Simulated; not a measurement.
**WC-type RaTe**

The computed numbers are results of r²SCAN, scalar-relativistic (no spin polarisation) in a plane-wave PAW code at 600 eV, Γ-centred 6×6×6 mesh, 0.05 eV Gaussian smearing; PAW files: the program's generated set soft_2.

```cif
data_structure
_symmetry_space_group_name_H-M 'P 1'
_symmetry_Int_Tables_number 1
_cell_length_a 4.9388
_cell_length_b 4.9388
_cell_length_c 4.5227
_cell_angle_alpha 90.000
_cell_angle_beta 90.000
_cell_angle_gamma 120.000
_cell_volume 95.54
loop_
_atom_site_label
_atom_site_type_symbol
_atom_site_fract_x
_atom_site_fract_y
_atom_site_fract_z
_atom_site_occupancy
Ra1 Ra 0.00000 0.00000 0.00000 1
Te1 Te 0.66667 0.33333 0.50000 1
```

This is a trial structure: the heavier alkaline earths' oxides and chalcogenides take the rock-salt structure.

The cell is relaxed to zero pressure at this level.

Path: Γ–M–K–Γ–A–L–H–A | L–M | H–K, with Γ = (0.000, 0.000, 0.000), M = (0.500, 0.000, 0.000), K = (0.333, 0.333, 0.000), A = (0.000, 0.000, 0.500), L = (0.500, 0.000, 0.500), H = (0.333, 0.333, 0.500) in reciprocal vectors of the calculation's cell.

Bands as a text map, energy in eV from the Fermi level (dashes), each leg drawn with the same width:
```
  4.86 | *** ***         * **   *       * *  *         *     *   **   *    
  4.57 |    ****          *      *   **       *     * * *     *** * ** *   
  4.29 |****  ****      *  ***     **  * *     *****     *       ***   *   
  4.00 | *   * *****     *  * *   *  **        **  * * **        **  ** *  
  3.71 |    * *   ***  ***        ** *  * *****  *  *   * **    *   *  * * 
  3.43 |  **       * **    *   *   *** * *        *  ** **  *  *   *    * *
  3.14 |     *      ***   *     * *   ***             **     **          **
  2.86 |    *          ****      *****                  **                 
  2.57 |   *                     *   *           **     *          ***     
  2.29 |  *          ***   *    *              **  *                  *****
  2.00 |            *   *      *      *   *****     *  *  *****            
  1.71 | *        **     *  * **       ***           **        *           
  1.43 |*  ***   *        ** *                                  *          
  1.14 | **   ***           * *                                  **        
  0.86 |*                    *                                             
  0.57 |                                                                   
  0.29 |                                                                   
  0.00 |-------------------------------------------------------------------
 -0.29 |                                                                   
 -0.57 |                                                                   
 -0.86 |*                    *                                             
 -1.14 | ***              *** *                                            
 -1.43 |   ***************       *****          ****    **      *****     *
 -1.71 |***      ***    *********     **     ***    *****     ***    *  ** 
 -2.00 |  *         ****                *****         *   *****       ** **
 -2.29 |   *               *    *         ***        *    ***        ****  
 -2.57 |    *             *               ***********     ***      ** * *  
 -2.86 |     *     *******       *      **      **** *       ***   ***   **
        Γ      M      K      Γ      A      L      H      AL       MH      K
```

Question: By these bands, is it a metal or an insulator, and if it has a gap, where are the band edges on this path?

Answer: An insulator with a gap of 2.00 eV on the path, the valence band topping at Γ and the conduction band bottoming at Γ; the smallest direct gap is 2.00 eV.

Formal charges Ra²⁺, Te²⁻ balance and leave closed shells on every ion, so a band insulator is expected, and the gap is 2.00 eV.

Semilocal functionals underestimate band gaps, commonly by a third or more. These numbers lack spin–orbit coupling.

Time and hardware: a run of the r2SCAN single point behind this (2 atoms in its input) took 50 s of wall time on 2 threads of Arm Neoverse V1. Launch command: `dft run input.yaml --threads 2 --pin off --max-ram 3072MiB --backend cpu --events-out ev --progress --plain --runs-dir out`. The host was shared, and the program was a development build.
